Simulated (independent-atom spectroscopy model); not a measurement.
**X-ray reflectivity of V / B₄C / Ni / Al₂O₃**

Model calculation of the specular X-ray reflectivity by Parratt recursion with Névot-Croce roughness and Henke factors; no beam divergence or background; θ is the grazing angle of incidence, not 2θ. Photon energy 8047.8 eV; layers from the top.

```tsv
layer	density (g/cm³)	thickness (nm)	roughness of its top (nm)
V	5.96	43.3	0.58
B₄C	2.43	1.84	0.58
Ni	8.55	8.28	0.61
Al₂O₃	3.95	substrate	0.77
```

| θ (°) | log₁₀ R |
| --- | --- |
| 0.07 | -0.02 |
| 0.09 | -0.02 |
| 0.11 | -0.03 |
| 0.13 | -0.03 |
| 0.15 | -0.04 |
| 0.17 | -0.05 |
| 0.19 | -0.06 |
| 0.21 | -0.07 |
| 0.23 | -0.08 |
| 0.25 | -0.09 |
| 0.27 | -0.11 |
| 0.29 | -0.14 |
| 0.31 | -0.19 |
| 0.33 | -0.30 |
| 0.35 | -0.52 |
| 0.37 | -0.90 |
| 0.39 | -0.80 |
| 0.41 | -1.48 |
| 0.43 | -1.10 |
| 0.45 | -1.07 |
| 0.47 | -2.44 |
| 0.49 | -1.38 |
| 0.51 | -1.24 |
| 0.53 | -1.96 |
| 0.55 | -2.20 |
| 0.57 | -1.55 |
| 0.59 | -1.72 |
| 0.61 | -2.65 |
| 0.63 | -2.43 |
| 0.65 | -2.03 |
| 0.67 | -2.11 |
| 0.69 | -2.43 |
| 0.71 | -2.99 |
| 0.73 | -2.72 |
| 0.75 | -2.27 |
| 0.77 | -2.24 |
| 0.79 | -2.78 |
| 0.81 | -3.65 |
| 0.83 | -2.41 |
| 0.85 | -2.24 |

The reflectivity stays below one half from 0.35° on. Away from its ends the grid shows 7 minima deeper than 0.02 in log₁₀ R, and log₁₀ R is -2.2 at 0.85°.
